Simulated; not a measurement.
# SmIn3 under compression: one row to predict

The cell was reached from a generator's guess, though it ends in a space group that the part of the Crystallography Open Database at hand lists for this formula.

The calculation used an electronic-structure code, DFT PBE, scalar-relativistic, plane waves, PAW, and for the lanthanide a 4f-in-core norm-conserving potential. Cutoff 690 eV, Γ-centred 8×8×8 mesh (4-atom cell), Gaussian smearing of 0.10 eV, no spin polarisation.

```cif
data_structure
_symmetry_space_group_name_H-M 'Pm-3m'
_symmetry_Int_Tables_number 221
_cell_length_a 4.6868
_cell_length_b 4.6868
_cell_length_c 4.6868
_cell_angle_alpha 90.000
_cell_angle_beta 90.000
_cell_angle_gamma 90.000
_cell_volume 102.95
loop_
_atom_site_label
_atom_site_type_symbol
_atom_site_symmetry_multiplicity
_atom_site_Wyckoff_symbol
_atom_site_fract_x
_atom_site_fract_y
_atom_site_fract_z
_atom_site_occupancy
Sm1 Sm 1 a 0.00000 0.00000 0.00000 1
In1 In 3 c 0.00000 0.50000 0.50000 1
```

The cell was set to several volumes, with shape and atoms relaxed at each where symmetry leaves them free. Pressure is positive in compression, and energies count from the lowest row. No row has a gap on its mesh.

| row | V (Å³/atom) | P (GPa) | ΔE (meV/atom) |
| --- | --- | --- | --- |
| 1 | 22.649 | 9.43 | 80.8 |
| 2 | 23.421 | ? | ? |
| 3 | 24.193 | 3.91 | 17.7 |
| 4 | 24.965 | 1.79 | 4.1 |
| 5 | 25.737 | 0.00 | 0.0 |
| 6 | 26.509 | -1.51 | 3.8 |
| 7 | 27.281 | -2.77 | 14.3 |
| 8 | 28.311 | -4.14 | 36.7 |

Question: Find B = −V·ΔP/ΔV from rows 4 and 6 and from rows 1 and 3, and from the two its slope B′ and its value B0 at zero pressure.

Answer: Rows 4 and 6 give −(24.965 + 26.509)/2 × (-1.51 − (1.79))/(26.509 − 24.965) = 55.0 GPa at a mean pressure of 0.14 GPa. Rows 1 and 3 give −(22.649 + 24.193)/2 × (3.91 − (9.43))/(24.193 − 22.649) = 83.7 GPa at a mean pressure of 6.67 GPa. So B′ = (83.7 − 55.0)/(6.67 − (0.14)) = 4.40 and B0 = 55.0 − 4.40 × (0.14) = 54.4 GPa. A third-order Birch–Murnaghan fit to all the energies gives B0 = 54.7 GPa and B′ = 4.8.

Question: Estimate the pressure and energy of row 2.

Answer: From row 5, V0 = 25.737 × (1 + (0.00)/54.4) = 25.737 Å³/atom. Murnaghan's form P = (B0/B′)·[(V0/V)^B′ − 1] gives (54.4/4.40) × [(25.737/23.421)^4.40 − 1] = 6.36 GPa; the computed pressure is 6.44 GPa, so the estimate is off by -0.08 GPa. The work of compression from row 3, with the mean of the two pressures, gives ΔE = 17.7 + (6.36 + 3.91)/2 × (24.193 − 23.421)/160.2 × 1000 = 42.4 meV/atom (1 eV/Å³ = 160.2 GPa); the computed value is 42.5 meV/atom.

All volumes keep the k mesh of the relaxed cell. A structure relaxed within its symmetry needn't be a true minimum.

The lanthanide is trivalent by construction, without f bands, f moments or other valences.

Wall-clock times with 4 atoms in the input, where recorded: PBE single point (7 runs), 13 to 17 s each; PBE cell relaxation (2 runs), 31 to 66 s each. They ran on one thread of Arm Neoverse V1. Launch command: `dft run input.yaml --threads 1 --pin off --max-ram 2816MiB --backend cpu --events-out ev --progress --plain --runs-dir out`. Each time covers all that its run computed. The hosts were shared, so the times are rough. The program was a development build.
